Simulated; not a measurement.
MgSe (wurtzite, P6_3mc) at seven volumes, the unnamed program at the PBE level (PAW), shape and atoms relaxed at each. One row is withheld.

```csv
V (Å³/atom),P (GPa),gap on the k-mesh (eV)
24.510,5.13,2.94
25.318,3.15,2.82
26.126,1.46,2.69
26.934,0.00,2.56
27.742,-1.25,2.43
28.550,?,?
29.358,-3.25,2.20
```

Problem. Fit the shown pressures and predict the withheld one.

Solution. P = (3/2)B₀(x^(7/2) − x^(5/2))[1 + (3/4)(B′ − 4)(x − 1)] with x = (V₀/V)^(2/3). Least squares on the six rows gives V₀ = 26.935 Å³/atom, B₀ = 44.9 GPa, B′ = 4.05. At V = 28.550, x = 0.9619 and P = -2.32 GPa. The run itself gave -2.32 GPa.

Problem. Do the same for the gap.

Solution. A parabola in y = ln(V/V₀) gives E_g = 2.56 + (-4.1)y + (-1)y² eV; at y = 0.0582 that is 2.32 eV. The run gave 2.31 eV.

The cell is a constructed one: a structure type filled with these elements; the Crystallography Open Database copy checked does not list it. COD files the formula under space group No. 225, so this cell is another polymorph or a model. Its standing as an ambient phase is unchecked. Symmetry was held in the PBE relaxation; its stability against distortions is not shown here. Spin–orbit coupling is left out wherever it is not named.

Potentials: the later of the program's two PAW sets.
